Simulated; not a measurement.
Hf2NS2:
```yaml
crystal:
  lattice:
    - [3.39673, 0.00000, 0.00000]
    - [-1.69837, 2.94166, 0.00000]
    - [0.00000, 0.00000, 38.00000]
  atoms:
    - { symbol: S, position: [0.33333, 0.66667, 0.42598] }
    - { symbol: Hf, position: [0.66667, 0.33333, 0.46647] }
    - { symbol: N, position: [0.00000, 0.00000, 0.50000] }
    - { symbol: Hf, position: [0.33333, 0.66667, 0.53353] }
    - { symbol: S, position: [0.66667, 0.33333, 0.57402] }
```
Free-standing layer in the xy plane with vacuum along z and no interaction between images.

Relaxed with r²SCAN+D4.

**Question.** All from r²SCAN+D4 (plane waves, PAW), unless another level is named. Give the electronic character.

**Answer.** metallic.

**Question.** And the work function?

**Answer.** 5.62 eV.

Space group P-3m1 (M2XT2 MXene (fcc sites)-type). The layer was typed in or built on a layer type; whether it exists free-standing was not checked. Symmetry was held in the r²SCAN+D4 relaxation; whether a distortion lowers the energy is not shown. The workflow began spin-polarised and lost its moments. Scalar-relativistic: spin–orbit coupling is off unless named, which matters more the heavier the elements.

Potentials: the later of the program's two PAW sets.
